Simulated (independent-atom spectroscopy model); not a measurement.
**MoP₄: calculated X-ray and electron spectroscopy data**

Density 4.531 g/cm³ (from a cell in the Crystallography Open Database); formula mass 220 g/mol; mass fractions Mo 43.6 %, P 56.4 %.

**Photon attenuation.** Computed as the mass-weighted sum of elemental attenuation coefficients from the Elam tables.

| hν (keV) | μ/ρ (cm²/g) | half-value layer (mm) | photo (%) | coherent (%) | incoherent (%) |
| --- | --- | --- | --- | --- | --- |
| 3.33 | 1156 | 0.00132 | 99.7 | 0.3 | 0.0 |
| 8.048 | 109.7 | 0.0139 | 98.4 | 1.5 | 0.1 |
| 40 | 6.102 | 0.251 | 94.4 | 3.4 | 2.2 |
| 80 | 0.9873 | 1.55 | 80.0 | 6.5 | 13.5 |
| 92.4 | 0.6987 | 2.19 | 74.1 | 7.1 | 18.8 |
| 100 | 0.5833 | 2.62 | 70.4 | 7.4 | 22.2 |
| 150 | 0.2644 | 5.79 | 46.9 | 7.8 | 45.3 |
| 356 | 0.1060 | 14.4 | 9.7 | 3.8 | 86.5 |
| 419 | 0.09574 | 16.0 | 6.9 | 3.0 | 90.1 |

**Photoelectron survey.** Simulated survey. Each area is atoms × Dirac-Hartree-Slater cross section × dipole angular factor (unpolarised light) × TPP-2M mean free path, with flat transmission and tabulated elemental binding energies, so there are no chemical shifts. The TPP-2M gap parameter is set to 0, which shortens the paths if the solid is an insulator. The tabulated P 2p energy lies about 5 eV above that of elemental phosphorus, near the values of phosphates. Listed are full shells bound by more than 14 eV, with kinetic energy above 150 eV and area above 1 % of the strongest (a doublet is listed only if both partners pass the cuts on binding and kinetic energy, and then whole if its stronger partner passes 1 %); Auger lines and the 2s levels of N, O and F are left out, and shallow levels are bands in real solids.

Conditions: photon energy 1486.7 eV, 90° between source and analyser.

```
binding energy (eV)  assignment  relative intensity
               16.2        P 3s                 9.8
               35.5    Mo 4p3/2                18.0
               37.6    Mo 4p1/2                 9.3
               63.2       Mo 4s                 9.6
              135.3     P 2p3/2                56.1
              136.2     P 2p1/2                28.7
              189.3        P 2s                96.3
              227.9    Mo 3d5/2                95.1
              231.1    Mo 3d3/2                65.7
              394.0    Mo 3p3/2               100.0
              411.6    Mo 3p1/2                50.2
              506.3       Mo 3s                39.1
```

**Core-loss edges.** Simulated for a thin specimen: atoms × partial cross section (first Born approximation, Dirac-Hartree-Slater continuum), single scattering, no white lines or giant resonances. The tabulated P 2p energy lies about 5 eV above that of elemental phosphorus, near the values of phosphates. Listed are K, p, d and f edges from 35 to 3200 eV; where a pair is split by more than 0.35 of the window only the lower edge is given, and overlap of windows is ignored.

Conditions: 80 keV beam, collection semi-angle 50 mrad, window 100 eV.

| edge (eV) | assignment | relative intensity | cross section (b) |
| --- | --- | --- | --- |
| 36 | Mo N2,3 | 57.3 | 272000 |
| 135 | P L2,3 | 100.0 | 119000 |
| 228 | Mo M4,5 | 11.1 | 52800 |
| 394 | Mo M2,3 | 1.5 | 7060 |
| 2146 | P K | 0.099 | 117 |
| 2520 | Mo L3 | 0.034 | 162 |

**Electron mean free paths.** Computed with TPP-2M (inelastic) and free-atom Dirac partial waves (elastic, transport); the effective attenuation length for overlayers is L = λ(1 − 0.738 ω) with albedo ω = λ/(λ + λ_tr). The TPP-2M gap parameter is set to 0, which shortens the paths if the solid is an insulator. Both formulas are extrapolated above 2 keV.

TPP-2M valence count per formula unit: 26; free-electron plasmon energy 21.1 eV.

| energy (eV) | inelastic λ (nm) | elastic (nm) | transport (nm) | albedo | attenuation length (nm) |
| --- | --- | --- | --- | --- | --- |
| 100 | 0.508 | 0.254 | 0.652 | 0.438 | 0.344 |
| 200 | 0.683 | 0.380 | 1.18 | 0.366 | 0.498 |
| 366 | 0.984 | 0.535 | 2.22 | 0.308 | 0.761 |
| 500 | 1.22 | 0.640 | 3.14 | 0.279 | 0.966 |
| 1370 | 2.58 | 1.19 | 11.7 | 0.181 | 2.24 |
| 1400 | 2.63 | 1.21 | 12.0 | 0.179 | 2.28 |
| 8000 | 10.9 | 4.27 | 171 | 0.060 | 10.5 |
| 10000 | 13.2 | 5.07 | 245 | 0.051 | 12.7 |
